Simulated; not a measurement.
# Screening candidate structures of Sc3InB

The calculation used an electronic-structure code, DFT PBE, scalar-relativistic, plane waves, PAW. Each cell gets a short relaxation within its symmetry: 420 eV, a coarse mesh through Γ, smearing of 0.2 eV, at most 16 steps to 0.08 eV/Å and 0.8 GPa. No spin polarisation. Energies are free energies per atom, good to about 0.1 eV/atom between metallic cells, end volumes are rough, and groups of ends are read at 0.1 Å.

The candidates are structure types from databases with the species swapped and random cells on Wyckoff sites, with guessed sizes. Not shown: 1 further candidate, unfinished, in doubt or set aside.

```
 #                made from                       sites  V start (Å³/atom)
 1      random sites (I4mm)      Sc 4b, 2a; In 2a; B 2a               20.2
 2     random sites (P-6m2)          Sc 3j; In 1b; B 1c               17.7
 3    random sites (P6_3mc)          Sc 6c; In 2b; B 2b               21.4
 4        CsPbF3 cell (R3c)         Sc 18b; In 6a; B 6a               16.5
 5    random sites (P4/mmm)      Sc 1d, 2e; In 1b; B 1a               21.2
 6  random sites (P6_3/mmc)          Sc 6h; In 2a; B 2c               17.1
 7       PrBPt3 cell (P4mm)      Sc 2c, 1b; In 1a; B 1b               17.2
 8    random sites (P6/mmm)          Sc 3g; In 1a; B 1b               20.9
 9      random sites (R-3m)          Sc 9d; In 3a; B 3b               20.6
10     GaFe3As cell (P-6m2)      Sc 2h, 1e; In 1a; B 1f               16.1
11    random sites (P4/nmm)      Sc 2b, 4e; In 2a; B 2c               17.7
12         TlPdF3 cell (P1)  Sc 1a, 1a, 1a; In 1a; B 1a               16.9
13      Li3ClO cell (Pm-3m)          Sc 3c; In 1a; B 1b               14.8
14      CsTlF3 cell (Pm-3m)          Sc 3c; In 1b; B 1a               16.3
15     NaBPt3 cell (P6/mmm)      Sc 6i; In 1b, 1a; B 2d               17.1
16     random sites (Fm-3m)     Sc 24e; In 8c; B 4b, 4a               20.0
17    random sites (P4/nmm)      Sc 4e, 2a; In 2c; B 2b               19.5
18      random sites (P4mm)      Sc 1a, 2c; In 1b; B 1b               17.5
19    random sites (P4/mmm)      Sc 2h, 1b; In 1d; B 1c               21.9
20       FeBiO3 cell (P4mm)      Sc 1a, 2c; In 1b; B 1a               17.5
21     InSiTe3 cell (P-31m)          Sc 6k; In 2d; B 2e               20.2
22      Gd3SnC cell (Pm-3m)          Sc 3d; In 1b; B 1a               17.4
23    random sites (P4/mmm)      Sc 2e, 1b; In 1d; B 1c               21.6
24     random sites (P-6m2)      Sc 1e, 2g; In 1b; B 1d               20.2
```

Question: Which candidates end lowest after the short relaxation, and how do the others rank?

Answer: The lowest end has space group Pm-3m (No. 221) and 20.7 Å³/atom; candidates 4, 7, 12, 13, 16, 17, 20 and 22 all fall into it. The lowest start before relaxing, candidate 22, is one of them.

```
 #  E start (eV/atom)  E end (eV/atom)  end group  V end (Å³/atom)  finished  same end as
17               0.60             0.00      Pm-3m             20.7       yes            -
16               1.14             0.00      Pm-3m             20.6       yes           17
 4               3.22             0.00      Pm-3m             20.7       yes           17
13               0.66             0.00      Pm-3m             20.6       yes           17
12               0.23             0.00      Pm-3m             20.7       yes           17
22               0.16             0.00      Pm-3m             20.5       yes           17
 7               0.58             0.01      Pm-3m             20.6       yes           17
20               1.05             0.01      Pm-3m             20.5       yes           17
 1               1.62             0.15       I4mm             20.8       yes            -
15               0.39             0.25     P6/mmm             20.5       yes            -
18               0.95             0.26       P4mm             19.9       yes            -
 3               1.49             0.46     P6_3mc             21.2       yes            -
21               1.16             0.49      P-31m             21.3       yes            -
10               1.53             0.87      P-6m2             21.9       yes            -
 8               1.07             0.87     P6/mmm             22.5       yes            -
24               2.07             1.10      P-6m2             24.9       yes            -
 9               1.61             1.23       R-3m             27.4       yes            -
 2               2.52             1.24      P-6m2             27.6       yes            -
 6               2.22             1.25   P6_3/mmc             28.0       yes            -
11               3.02             1.46     P4/mmm             28.8       yes            -
19               4.49             1.52     P4/mmm             31.6       yes            -
 5               2.69             1.67     P4/mmm             27.9       yes            -
23               2.17             1.67     P4/mmm             28.0       yes            5
14               3.55             1.69      Pm-3m             29.2       yes            -
```

Energies count from the lowest end; groups are read at 0.1 Å. Ends are matched loosely, so a merged end can be a slightly distorted copy, and ends listed apart can be strained forms of one structure.

The runs shown took about 37 CPU minutes on Intel(R) Xeon(R) Processor @ 2.50GHz (Skylake/Cascade Lake), a shared host. Some candidate types were left out of the draw beforehand, so a known form may be missing.
